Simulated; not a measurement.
## Varying the input for ScSi2

All trials start from this input:

```yaml
crystal:
  lattice:
    - [3.6599987106, 0.0, 0.0]
    - [-1.8299993553, 3.1696518612, 0.0]
    - [0.0, 0.0, 3.87]
  atoms:
    - { symbol: Sc, position: [0.0, 0.0, 0.0] }
    - { symbol: Si, position: [0.3333333333, 0.6666666667, 0.5] }
    - { symbol: Si, position: [0.6666666667, 0.3333333333, 0.5] }
basis:
  ecutwfc: 420
kpoints:
  mp_grid: { grid: [6, 6, 4] }
hamiltonian:
  xc: pbe
scf:
  occupations: { method: gaussian, width: 0.1 }
output:
  forces: true
  stress: true
  eigenvalues: true
```

Command:

```bash
dft run input.yaml --threads 1 --pin off --max-ram 1331MiB --backend cpu --events-out ev --progress --plain --runs-dir out
```

The run converges in 6 SCF iterations on 21 irreducible k-points: pressure 24.82 GPa, no gap.

These settings were drawn at random to show what each does; none of the numbers is a converged property of the crystal. Each trial's input is given as a difference from the reference's; energies are extrapolated to zero smearing where there is one, and pressure is positive in compression. Charged cells sit in a uniform background, and their pressures hang on that convention.

Trial 1:

```diff
 basis:
+  ecutrho_ratio: 2
 kpoints:
-  mp_grid: { grid: [6, 6, 4] }
+  mp_grid: { grid: [1, 1, 1], shift: [0.69, 0.35, 0.45] }
 scf:
+  max_iter: 92
```

How does this run end?

The run converges in 7 SCF iterations on 1 irreducible k-point: energy 576 meV per atom below the reference, pressure 26.14 GPa, largest force 1.264 eV/Å, no gap. It warns that the density cutoff lies under the recommended one.

Trial 2 (one atom moved):

```diff
 crystal:
   atoms:
-    - { symbol: Sc, position: [0.0, 0.0, 0.0] }
+    - { symbol: Sc, position: [0.013661207, 0.0, 0.0] }
```

What happens?

The run converges in 6 SCF iterations on 39 irreducible k-points: energy 2.01 meV per atom above the reference, pressure 24.88 GPa, largest force 0.242 eV/Å, no gap.

Trial 3:

```diff
 basis:
+  precision: f64
 kpoints:
-  mp_grid: { grid: [6, 6, 4] }
+  mp_grid: { grid: [3, 3, 2], shift: [0, 0, 0.5] }
 scf:
-  occupations: { method: gaussian, width: 0.1 }
+  occupations: { method: methfessel_paxton, width: "0.005 Ry" }
+  mixing: { preconditioner: resta }
+  initial_density: { chi_scale: 0, normalization: atom }
+  max_iter: 92
 output:
-  eigenvalues: true
+  eigenvalues: false
```

How does this run end?

The run converges in 7 SCF iterations on 3 irreducible k-points: energy 22.0 meV per atom below the reference, pressure 25.94 GPa.

Trial 4:

```diff
 kpoints:
-  mp_grid: { grid: [6, 6, 4] }
+  mp_grid: { grid: [9, 9, 6] }
 hamiltonian:
-  xc: pbe
+  xc: lda
```

How does this run end?

The run converges in 6 SCF iterations on 48 irreducible k-points: pressure 17.68 GPa, no gap.

Trial 5:

```diff
 hamiltonian:
+  hubbard: { sites: [{ species: Sc, l: d, u: 6.4, j: 0.67 }] }
 scf:
-  occupations: { method: gaussian, width: 0.1 }
+  occupations: { method: fermi_dirac, width: "1000 K" }
```

How does this run end?

The run converges in 9 SCF iterations on 21 irreducible k-points: pressure 32.35 GPa, no gap. It warns that the count of filled bands differs between k-points. Under a U the state reached may not be the lowest.

Trial 6:

```diff
 hamiltonian:
-  xc: pbe
+  xc: pbesol
```

How does this run end?

The run converges in 6 SCF iterations on 21 irreducible k-points: pressure 21.29 GPa, no gap.

Trial 7:

```diff
 crystal:
+  symmetry: { tolerance: 0.01 }
 kpoints:
-  mp_grid: { grid: [6, 6, 4] }
+  mp_grid: { kspacing: 1.3 }
 scf:
-  occupations: { method: gaussian, width: 0.1 }
+  occupations: { method: cold, width: 0.0088 }
+  eigensolver: { mixed_precision: false }
+  convergence: { dr2_threshold: "1e-11 eV" }
+  max_iter: 72
 output:
+  dos: { projected: true }
```

What happens?

The run converges in 26 SCF iterations on 4 irreducible k-points: energy 140 meV per atom above the reference, pressure 27.04 GPa, no gap.

Trial 8:

```diff
+total_charge: -1
 basis:
-  ecutwfc: 420
+  ecutwfc: "47 Ry"
 hamiltonian:
-  xc: pbe
+  xc: revpbe
 scf:
+  max_iter: 80
+  convergence: { dr2_threshold: "1e-9 eV" }
```

What happens?

The run converges in 10 SCF iterations on 21 irreducible k-points: pressure 4.86 GPa (with the neutralising background of the charged cell), no gap. It warns that the SCF threshold is loose for the stress.

Trial 9:

```diff
 kpoints:
-  mp_grid: { grid: [6, 6, 4] }
+  mp_grid: { grid: [3, 2, 5], shift: [0.5, 0.5, 0.5] }
 hamiltonian:
-  xc: pbe
+  xc: blyp
 scf:
+  smearing: 0.1
+  max_iter: 71
```

How does this run end?

The program refuses the input:

```text
Error: YAML parse error: error: line 18 column 3: unknown field `smearing`, expected one of max_iter, algorithm, n_extra_bands, self_checks, convergence, lower_state_search, omitted_lower_state_checks, lower_solution_reach, mixing, occupations, eigensolver, initial_density, exx
```

Next try, without the unknown key:

```diff
 scf:
-  smearing: 0.1
```

The run converges in 6 SCF iterations on 9 irreducible k-points: pressure 27.23 GPa, largest force 0.743 eV/Å, no gap. It warns that the mesh lowers the symmetry. Forces of BLYP on these PAW sets can be off by 10 %.

Trial 10:

```diff
 basis:
-  ecutwfc: 420
+  ecutwfc: "12 Ha"
 hamiltonian:
-  xc: pbe
+  xc: lda
 scf:
-  occupations: { method: gaussian, width: 0.1 }
+  occupations: { method: fermi_dirac, width: "0.005 Ry" }
```

What happens?

The run converges in 6 SCF iterations on 21 irreducible k-points: pressure 17.68 GPa, no gap. It warns that the cutoff lies under the recommended one, 420 eV for these potentials.

Trial 11 (origin moved):

```diff
 crystal:
   atoms:
-    - { symbol: Sc, position: [0.0, 0.0, 0.0] }
-    - { symbol: Si, position: [0.3333333333, 0.6666666667, 0.5] }
-    - { symbol: Si, position: [0.6666666667, 0.3333333333, 0.5] }
+    - { symbol: Sc, position: [0.332, 0.4, 0.252] }
+    - { symbol: Si, position: [0.6653333333, 1.0666666667, 0.752] }
+    - { symbol: Si, position: [0.9986666667, 0.7333333333, 0.752] }
 scf:
-  occupations: { method: gaussian, width: 0.1 }
+  occupations: { method: fermi_dirac, width: 0.064 }
```

How does this run end?

The run converges in 6 SCF iterations on 21 irreducible k-points: energy 0.04 meV per atom below the reference, pressure 24.92 GPa, no gap.

Trial 12:

```diff
 basis:
-  ecutwfc: 420
+  ecutwfc: 500
 hamiltonian:
-  xc: pbe
+  xc: r2scan
```

How does this run end?

The run converges in 6 SCF iterations on 21 irreducible k-points: pressure 24.16 GPa, no gap.

Wall times with 3 atoms in the input, where recorded: BLYP single point, 1.8 s; PBE single point (6 runs), 0.97 to 4 s each; PBEsol single point, 2.3 s; LDA single point (2 runs), 1.6 to 3.7 s each; r2SCAN single point, 5.2 s; PBE+U single point, 5.3 s; revPBE single point, 5.5 s. They ran on one thread (processor not recorded). This isn't a like-for-like benchmark. The program was a development build.
